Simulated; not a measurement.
A run. Input:

Input:
```yaml
crystal:
  lattice:
    - [1.4048266323, 0.8110770343, 4.7995594689]
    - [-1.4048266323, 0.8110770343, 4.7995594689]
    - [0.0, -1.6221540687, 4.7995594689]
  atoms:
    - { symbol: Be, position: [0.8584594255, 0.8584594255, 0.8584594255] }
    - { symbol: Be, position: [0.3178061814, 0.3178061814, 0.3178061814] }
    - { symbol: Be, position: [0.0888905021, 0.0888905021, 0.0888905021] }
    - { symbol: N, position: [0.2042299675, 0.2042299675, 0.2042299675] }
    - { symbol: N, position: [0.7087079235, 0.7087079235, 0.7087079235] }
kpoints:
  mp_grid: { grid: [11, 11, 11] }
basis: { xc_grid: 2 }
hamiltonian:
  xc: lda
  pseudopotentials: { kind: paw }
scf:
  occupations: { method: gaussian, width: 0.01 }
relax:
  f_tol: 0.002
  max_steps: 60
  cell: { stress_tol: 0.03 }
output: { eigenvalues: true }
```

Output (shortened):

```
basis.fft_grid_basis auto: the FFT boxes are laid along the combinations [[1, 0, -1], [0, 1, -1], [0, 0, 1]] of the cell's own vectors, 2.810, 2.810 and 5.066 …
Pseudopotential: Be, paw, valence charge 2
Pseudopotential: N, paw, valence charge 5
Functional definition: SPW92
Crystal: 5 atoms, lattice volume = 32.812 Å³
Basis set: ecut = 420 eV, 665 PW (Γ), FFT grids on a1−a3, a2−a3, a3, exchange–correlation on 40×40×72 points (8 copies of the dense FFT grid, shifted against one another)
Bands: 13, of which v1, the nominal top of the filled ones, is band 8 counted from 1 (7 counted from 0)
Symmetry: 6 space group operations
Space group: R3m (ITA 160), of the structure as read, at distance tolerance 3.2e-5 Å
k-points: 146 of 1331 (time reversal used)
SCF iter   1: F=—  HF=-1018.310884 eV  |F-HF|=—  |Δ(HF+E_count)|=         —  Δρ=7.31e-3  dr2=1.65e-2  ethr=1.77e-3  ⟨swp⟩=6.1  Hψ=11972  notcnv=0
preconditioner: auto → none
SCF iter   2: F=—  HF=-1018.304995 eV  |F-HF|=—  |Δ(HF+E_count)|=   5.89e-3  Δρ=2.53e-3  dr2=9.44e-4  ethr=1.03e-4  ⟨swp⟩=2.5  Hψ=3988  notcnv=0  defer=146
SCF iter   3: F=—  HF=-1018.304440 eV  |F-HF|=—  |Δ(HF+E_count)|=   5.54e-4  Δρ=7.88e-4  dr2=9.57e-5  ethr=5.90e-6  ⟨swp⟩=3.0  Hψ=3204  notcnv=0  defer=146
SCF iter   4: F=—  HF=-1018.304384 eV  |F-HF|=—  |Δ(HF+E_count)|=   5.59e-5  Δρ=1.48e-4  dr2=1.67e-5  ethr=5.98e-7  ⟨swp⟩=2.1  Hψ=2481  notcnv=0  defer=146
iter 5 did not close the SCF: its close was put off for the readings that it lacked (scf_convergence_deferred on its scf_iter line)
SCF iter   5: F=-1018.304378 eV  HF=-1018.304378 eV  |F-HF|=6.60e-8  |Δ(HF+E_count)|=   5.93e-6  Δρ=2.08e-5  dr2=8.83e-8  ethr=1.04e-7  ⟨swp⟩=2.0  Hψ=2468  notcnv=0  defer=146
SCF iter   6: F=-1018.304378 eV  HF=-1018.304378 eV  |F-HF|=2.97e-9  |Δ(HF+E_count)|=   4.08e-8  Δρ=6.25e-6  dr2=5.76e-9  ethr=5.52e-10  ⟨swp⟩=5.6  Hψ=8304  notcnv=0
SCF 1 converged in 6 iterations: F = -1018.304378 eV  dr2 = 5.76e-9
relax step   1: F+E_penalty+E_count = -1018.30437845 eV  Δ(F+E_penalty+E_count) = +0.000e0 eV  max|allowed force component| = 3.635e-4 eV/Å  Δτ_max = 0.0000 Å  P = -0.007 GPa  Ω = 32.812 Å³  (6 SCF iters, dr2 threshold 1.00e-7 eV, accepted)
Crystal: 5 atoms, lattice volume = 32.812 Å³
iter 1 solved again at ethr=7.29e-8 eV; its pass at ethr=3.10e-3 eV (dr2=1.17e-5 eV) is discarded
SCF iter   1: F=—  HF=-1018.304379 eV  |F-HF|=—  |Δ(HF+E_count)|=         —  Δρ=6.20e-6  dr2=5.83e-9  ethr=7.29e-8  ⟨swp⟩=3.0  Hψ=17297  notcnv=0
preconditioner: auto → none
SCF iter   2: F=—  HF=-1018.304378 eV  |F-HF|=—  |Δ(HF+E_count)|=   3.59e-7  Δρ=3.08e-6  dr2=1.23e-9  ethr=3.64e-11  ⟨swp⟩=2.2  Hψ=3001  notcnv=0
SCF iter   3: F=—  HF=-1018.304378 eV  |F-HF|=—  |Δ(HF+E_count)|=  4.32e-10  Δρ=5.83e-7  dr2=1.51e-10  ethr=7.69e-12  ⟨swp⟩=2.0  Hψ=2805  notcnv=0
iter 4 did not close the SCF: its close was put off for the readings that it lacked (scf_convergence_deferred on its scf_iter line)
SCF iter   4: F=-1018.304378 eV  HF=-1018.304378 eV  |F-HF|=3.18e-12  |Δ(HF+E_count)|=  4.52e-11  Δρ=1.11e-7  dr2=4.58e-12  ethr=1.00e-12  ⟨swp⟩=2.1  Hψ=2679  notcnv=0
iter 5 did not close the SCF: its close was put off for the readings that it lacked (scf_convergence_deferred on its scf_iter line)
SCF iter   5: F=-1018.304378 eV  HF=-1018.304378 eV  |F-HF|=1.14e-13  |Δ(HF+E_count)|=  7.96e-13  Δρ=3.94e-8  dr2=2.93e-13  ethr=1.00e-12  ⟨swp⟩=1.0  Hψ=1898  notcnv=0
iter 6 did not close the SCF: its close was put off for the readings that it lacked (scf_convergence_deferred on its scf_iter line)
SCF iter   6: F=-1018.304378 eV  HF=-1018.304378 eV  |F-HF|=2.27e-13  |Δ(HF+E_count)|=  1.14e-13  Δρ=9.02e-9  dr2=1.13e-14  ethr=1.00e-12  ⟨swp⟩=1.0  Hψ=1898  notcnv=0
iter 7 did not close the SCF: its close was put off for the readings that it lacked (scf_convergence_deferred on its scf_iter line)
SCF iter   7: F=-1018.304378 eV  HF=-1018.304378 eV  |F-HF|=1.14e-13  |Δ(HF+E_count)|=    0.00e0  Δρ=1.48e-9  dr2=6.31e-16  ethr=1.00e-12  ⟨swp⟩=1.0  Hψ=1898  notcnv=0
SCF iter   8: F=-1018.304378 eV  HF=-1018.304378 eV  |F-HF|=0.00e0  |Δ(HF+E_count)|=    0.00e0  Δρ=2.49e-10  dr2=1.32e-17  ethr=1.00e-12  ⟨swp⟩=2.0  Hψ=5018  notcnv=0
SCF 2 converged in 8 iterations: F = -1018.304378 eV  dr2 = 1.32e-17
relax step   2: F+E_penalty+E_count = -1018.30437845 eV  Δ(F+E_penalty+E_count) = -4.521e-10 eV  max|allowed force component| = 3.636e-4 eV/Å  Δτ_max = 0.0000 Å  P = -0.007 GPa  Ω = 32.812 Å³  stress off target by 7.70e-3 GPa  SCF on the basis re-selected at …
basis re-selected at this cell: Δ(F+E_penalty+E_count) = -4.521e-10 eV, ΔP = +0.000 GPa vs the last step
the relaxation is at rest under the 6 symmetry operations that the run kept from its start: a minimum is not shown …
SCF converged after 8 iterations
Stability not checked: this state was not tested for a lower state beside it, because too few of the mixer's solves of this state at the end of the SCF gave a …
Free energy (F): -1018.304378 eV
Harris-Foulkes:  -1018.304378 eV  (|F-HF|=0.00e0)
Internal energy: -1018.304378 eV  (E = F + TS)
E sigma→0 (E₀):  -1018.304378 eV
Fermi energy:    9.566864 eV
--- Per-component energies (eV) ---
  E_band       = 29.817902
  E_kinetic    = 335.382071
  E_local      = -403.698620  (includes V_loc(G=0)·N_el)
  E_nonlocal   = 108.784673
  E_hartree    = 127.339611
  E_xc         = -181.288319
  E_vxc        = -219.025431  (∫ρ·V_xc dr)
  E_paw        = -402.964499  (= ΣΔE_a)
  E_vpaw       = -46.304202  (= ΣTr[D̂ρ^β])
  E_aug_tail   = 0.000189  (compensation charges beyond the density's cutoff)
  E_ewald      = -602.110433
  E_core_change = 0.250949  (= ΣΔE_core)
  E_smearing   =  0.000000  (= −TS)
  E_closure    =  0.000000  (closes the sum)
  Σ components = -1018.304378   (vs F -1018.304378, Δ=0.00e0)
  [band-id]    e_kinetic+e_local+e_nonlocal+2·e_hartree+e_vxc+e_vpaw+e_augmentation_tail = 29.817902   (vs E_band 29.817902, Δ=-4.28e-9)
--- Forces (eV/Å), atoms counted from 1 ---
  atom   1  Be     0.00000000     0.00000000     0.00019465
  atom   2  Be     0.00000000     0.00000000    -0.00005478
  atom   3  Be     0.00000000     0.00000000    -0.00013255
  atom   4  N      0.00000000     0.00000000    -0.00036355
  atom   5  N      0.00000000     0.00000000     0.00035624
  max |Σ_I F_I| component: 1.26e-10 eV/Å
--- Stress (GPa, compression-positive) ---
       -0.007108       0.000000       0.000000
        0.000000      -0.007108       0.000000
        0.000000       0.000000      -0.007701
  P = ⅓ Tr σ = -0.0073 GPa (-0.073 kbar)
--- Band table (eV; the first three rows and the last of 146) ---
  k-point 0: bands = ["-8.3905", "-6.0526", "0.3143", "6.8535", "6.8535", "7.6685", "8.1331", "8.1331", "14.6190", "16.1407", "16.3832", "16.3832", "19.1308"]
  k-point 1: bands = ["-8.2674", "-5.9809", "0.4708", "6.2559", "6.6571", "7.5211", "7.6641", "7.9043", "14.9249", "16.1024", "16.6339", "16.7902", "19.0144"]
  k-point 2: bands = ["-7.9069", "-5.7818", "0.9258", "4.8585", "6.1848", "6.3107", "7.3593", "7.3725", "15.3314", "15.7231", "17.4748", "17.7740", "18.6250"]
  k-point 145: bands = ["-7.8041", "-6.8571", "2.7775", "4.4975", "6.4245", "6.7569", "7.5620", "7.7177", "15.5408", "16.7791", "17.5662", "17.5950", "18.2586"]
--- Relaxed structure (1 steps of the walk, 1 accepted, 1 SCFs on fresh bases) ---
  F+E_penalty+E_count = -1018.30437845 eV   max|allowed force component| = 3.636e-4 eV/Å   (the final SCF, on the basis selected at the relaxed cell)
  cell:  # Å, volume = 32.8124 Å³
    - [1.40482663230881, 0.8110770343115802, 4.7995594689028165]
    - [-1.40482663230881, 0.8110770343115802, 4.7995594689028165]
    - [0.0, -1.6221540686731606, 4.799559468894367]
  atoms:
    - { symbol: Be, position: [0.8584594255000002, 0.8584594255000002, 0.8584594255] }
    - { symbol: Be, position: [0.3178061814000001, 0.3178061814000001, 0.31780618140000005] }
    - { symbol: Be, position: [0.08889050210000003, 0.08889050210000003, 0.08889050210000002] }
    - { symbol: N, position: [0.20422996750000005, 0.20422996750000005, 0.2042299675] }
    - { symbol: N, position: [0.7087079235000002, 0.7087079235000002, 0.7087079235] }
```

Cost: roughly 15 core-seconds on shared cores.

The workflow started from a Materials Project entry (that database holds measured and hypothetical structures alike); the Crystallography Open Database copy checked does not list it. COD files the formula under space group No. 206. Whether it is the stable phase at ambient conditions was not checked. The LDA relaxation kept the symmetry of its start; its stability against distortions is not shown here.

Potentials: the later of the program's two PAW sets.

The program is a plane-wave DFT code.
